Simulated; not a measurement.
A starting guess for C:

```
CELL_PARAMETERS angstrom
     -2.43850     3.90400     1.61850
      2.43850    -3.90400     1.61850
      2.43850     3.90400    -1.61850
ATOMIC_POSITIONS crystal
  C  0.40789 0.00000 0.90789
  C  0.59211 0.50000 0.59211
  C  0.59211 0.00000 0.09211
  C  0.40789 0.50000 0.40789
  C  0.43561 0.86386 0.57174
  C  0.79212 0.86386 0.92826
  C  0.56439 0.13614 0.42826
  C  0.20788 0.13614 0.07174
```

Problem. What pressure and largest force component does DFT-PBE with PAW potentials find here?

Solution. 1.6 GPa and 2.06 eV/Å.

Problem. Cell and atoms are relaxed under the start's symmetry. What changes?

Solution. The volume grows by 2.5 % and the energy changes by -25 meV/atom; space group Imma. Structure at the end of this first relaxation, on a 9×9×9 k-mesh:
```
CELL_PARAMETERS angstrom
     -2.44488     3.90036     1.65553
      2.44488    -3.90036     1.65553
      2.44488     3.90036    -1.65553
ATOMIC_POSITIONS crystal
  C  0.41130 0.00000 0.91130
  C  0.58870 0.50000 0.58870
  C  0.58870 0.00000 0.08870
  C  0.41130 0.50000 0.41130
  C  0.44982 0.87709 0.57273
  C  0.80436 0.87709 0.92727
  C  0.55018 0.12291 0.42727
  C  0.19564 0.12291 0.07273
```

The start of the workflow was typed in or built on a structure type; neither database checked (COD, Materials Project) lists it. It is not the phase usual at ambient conditions (space group No. 194, 227). Symmetry was held in the PBE relaxation; its stability against distortions is not shown here.

Potentials: the earlier of the program's two PAW sets.
